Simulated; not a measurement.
An input:

```yaml
crystal:
  lattice:
    - [14.0, 0.0, 0.0]
    - [0.0, 14.4, 0.0]
    - [0.0, 0.0, 14.8]
  atoms:
    - { symbol: Ni, position: [0.5, 0.5, 0.5], spin: 0.01 }
  symmetry: { detect: false, time_reversal: true }
hamiltonian:
  xc: rpbe
  pseudopotentials:
    kind: paw
    paw:
      Ni: "pseudopotentials/Ni.paw"
basis:
  ecutwfc: 420
  fft_grid_basis: typed
kpoints:
  mp_grid: { grid: [1, 1, 1], shift: [0, 0, 0] }
magnetization:
  spin_polarized: true
scf:
  occupations: { method: fermi_dirac, width: 0.01 }
output:
  write_density: true
  write_potential: true
  elf: true
  volumetric_format: npy
```

Terminal output

```
Engine: dft, aarch64-unknown-linux-gnu
Pseudopotentials: kind: paw
Pseudopotential: Ni, paw, valence charge 18, recommended cutoff 420 eV (normal) 
Functional definition: RPBE
  parameter kappa = 0.804
  parameter beta = 0.06672455060314922
  exchange = rpbe_x(kappa = kappa, mu = beta*pi^2/3)
  correlation = pbe_c(beta = beta)
Crystal: 1 atoms, lattice volume = 2983.680 Å³
Basis set: ecut = 420 eV, 58327 PW (Γ)
Bands: 14, of which v1, the nominal top of the filled ones, is band 9 counted from 1 (8 counted from 0)
Symmetry: 1 space group operations
k-points: 1
Non-local potential: Ni, projectors of the file, l = 0: 3, l = 1: 2, l = 2: 3, l = 3: 1
PAW form: soft (Blöchl's): semilocal exchange-correlation on the pseudo side does not see the compensation charge
PAW frozen core: Ni, regenerated for the run's functional, and the local potential with it (the file was generated under x = pbe(κ = 0.804, μ = 0.2195149727645171), c = pbe(β = 0.06672455060314922))
PAW one-centre angular grid: Ni, 590 points (default); XC on 64 Gauss nodes
Initial density: superposition of atomic densities (neutral atoms: chi_scale 0, normalization atom)
Starting moments: Σ|m| = 0.01 μB on 1 of 1 site
Initial wavefunctions: pseudopotential atomic-orbital guess
Functional: x = rpbe, c = pbe(β = 0.06672455060314922)
SCF iter   1: F=—  HF=-5839.068861 eV  |F-HF|=—  |Δ(HF+E_count)|=         —  Δρ=1.73e-2 (↑1.73e-2 ↓3.07e-3)  dr2=4.63e0  dr2_m=2.74e0  M=1.198 μB ∫|m|=1.203 μB  β_m=0.30  ethr=3.10e-3  ⟨swp⟩=8.0  Hψ=220  notcnv=0
Mixer restart at iter 1: flushing history
spin=Collinear: Resta preconditioning applied to the charge; magnetization (m = ρ↑ − ρ↓) channel mixes plain (no charge-response kernel on spin).
SCF iter   2: F=—  HF=-5840.656104 eV  |F-HF|=—  |Δ(HF+E_count)|=    1.59e0  Δρ=1.62e-2 (↑7.02e-3 ↓1.62e-2)  dr2=1.62e0  dr2_m=3.64e0  M=2.000 μB ∫|m|=2.006 μB  β_m=0.33  ethr=3.10e-3  ⟨swp⟩=4.0  Hψ=96  notcnv=0
SCF iter   3: F=—  HF=-5839.602602 eV  |F-HF|=—  |Δ(HF+E_count)|=    1.05e0  Δρ=9.23e-3 (↑9.23e-3 ↓2.50e-3)  dr2=2.47e0  dr2_m=4.48e-1  M=2.000 μB ∫|m|=2.004 μB  β_m=0.20  ethr=3.10e-3  ⟨swp⟩=3.0  Hψ=76  notcnv=0
SCF iter   4: F=—  HF=-5840.025419 eV  |F-HF|=—  |Δ(HF+E_count)|=   4.23e-1  Δρ=2.49e-3 (↑2.49e-3 ↓8.33e-4)  dr2=1.11e-1  dr2_m=6.77e-2  M=2.000 μB ∫|m|=2.004 μB  β_m=0.35  ethr=3.10e-3  ⟨swp⟩=3.0  Hψ=68  notcnv=0
SCF iter   5: F=—  HF=-5840.174495 eV  |F-HF|=—  |Δ(HF+E_count)|=   1.49e-1  Δρ=1.67e-3 (↑2.81e-4 ↓1.67e-3)  dr2=8.44e-2  dr2_m=1.65e-2  M=2.000 μB ∫|m|=2.004 μB  β_m=0.67  ethr=6.17e-4  ⟨swp⟩=3.5  Hψ=65  notcnv=0
SCF iter   6: F=—  HF=-5840.310824 eV  |F-HF|=—  |Δ(HF+E_count)|=         —  Δρ=1.58e-3 (↑2.15e-4 ↓1.58e-3)  dr2=2.76e-2  dr2_m=1.86e-2  M=2.000 μB ∫|m|=2.010 μB  β_m=0.67  ethr=4.69e-4  ⟨swp⟩=4.0  Hψ=58  notcnv=0
...
SCF 1 converged in 36 iterations: F = -5840.568798 eV  dr2 = 2.21e-8
iteration 36: the least curvature of the free energy that was read at this close is 0.001 (0.078 in the run's own bands): near zero (its residual is 0.004), and the free energy falls along no way that was tried (none was if the reading's last walks met no value under 0.05)
at 4 of the mixer's solves, the last at iteration 27, it left a direction of its history that read negative out of its fit and stepped the other way along it
WARN: The output density's exchange-correlation potential varies sharply where the density is thin. Do not read a vacuum level from v_tot or v_xc, or from such a field of the output density. On a cell that repeats whose density bears no net charge and no dipole along the vacuum's axis use v_es (v_loc + v_h of the components); under efield.dipole_correction with no amplitude use v_es + v_field, which holds any external_charges[].barrier, or the levels of the report's work_function block, which leave it out; under a non-zero efield.amplitude the vacuum is tilted and has no level; on a cell that repeats and bears such a dipole with no correction it is tilted too, and efield.dipole_correction with no amplitude gives each side of its ramp a level where efield: is served; in a cell that repeats whose density bears a net charge (total_charge, or a fill off its count) it is curved and has none; of a slab under crystal.periodic whose density bears no net charge use v_es, which has a level on each side, short of where the two are joined; of another it falls or rises all the way out and has none; of a slab beside external_charges read slab_vacuum_level instead, which it has where they leave it neutral. The grid or the basis barely resolves most such structure, and the values can differ between equally converged runs; as a rule a tighter scf.convergence.dr2_threshold does not remove it. Where the density itself ripples (under the LDA too) a higher basis.ecutwfc lessens it. The files hold the spikes' plane waves up to the density's cutoff. Files: v_tot_of_output_density and the like, and their columns of v_z.tsv (output.write_potential); v_xc_of_output_density and the like, and their columns of v_comp_z.tsv (output.write_potential_components). Measured: with its Gaussian average of σ = 0.25 Å subtracted twice, the exchange-correlation potential is over 0.1 eV at 6134 of the grid points where the equally averaged density (valence and model cores) is under 1e-3 e/Å³, and 4.05 eV at the most among them, at an averaged density of 8.2e-5 e/Å³. The input density's (outcome.potential() and, of a run that writes arrays, v_tot and v_xc) is over 0.1 eV, so measured, at 6135 points of its own thin density, 4.06 eV at the most. See output.write_potential in the manual, Limitations
SCF converged after 36 iterations
Magnetization: 2.0000 μB (10.0000 up, 8.0000 down)
Absolute magnetization: 2.0648 μB (∫|ρ↑−ρ↓|, with the PAW one-centre terms)
Spin contamination: 0.0020 ħ² per cell (⟨S²⟩ above its minimum at these occupations)
Per-site moments (μB) at R_I (Å): [(1.9999880197370201, 5.775)]
Free energy (F): -5840.568798 eV
Harris-Foulkes:  -5840.568798 eV  (|F-HF|=1.43e-8)
Internal energy: -5840.568711 eV  (E = F + TS)
E sigma→0 (E₀):  -5840.568754 eV
Entropy (-TS):   -0.000088 eV (-0.088 meV/atom)
Fermi energy:    -4.217425 eV
--- Per-component energies (eV) ---
  E_band       = -673.370882
  E_kinetic    = 277.970751
  E_local      = -8212.165993  (includes V_loc(G=0)·N_el)
  E_nonlocal   = 650.056263
  E_hartree    = 3628.242276
  E_xc         = -78.892862
  E_vxc        = -100.585296  (∫ρ·V_xc dr)
  E_paw        = -1646.346825  (= ΣΔE_a)
  E_vpaw       = -545.146167  (= ΣTr[D̂ρ^β])
  E_aug_tail   = 0.000544  (compensation charges beyond the density's cutoff)
  E_ewald      = -459.388518
  E_core_change = -0.044345  (= ΣΔE_core)
  E_smearing   = -0.000088  (= −TS)
  E_closure    = -0.000000  (closes the sum)
  Σ components = -5840.568798   (vs F -5840.568798, Δ=0.00e0)
--- Band table (eV) ---
  k-point 0 ↑: bands = ["-107.8101", "-69.0476", "-67.8653", "-67.5444", "-7.2933", "-6.0861", "-5.8509", "-5.8355", "-5.4751", "-4.9119", "-1.0808", "-1.0672", "-0.7893", "-0.1534"]
  k-point 0 ↓: bands = ["-106.3286", "-66.9978", "-66.6720", "-66.3874", "-5.2984", "-5.1145", "-4.5588", "-4.2932", "-4.1417", "-4.0463", "-0.5772", "-0.4929", "-0.4333", "-0.0365"]
```

Command:

```sh
dft run input.yaml --threads 4 --pin off --max-ram 8192MiB --backend cpu --events-out ev --progress --plain --runs-dir out
```

On 4 threads of Arm Neoverse V2 (shared host) this took about 54 s of wall time and 200 s of CPU time, with 1.6 GiB at the peak.
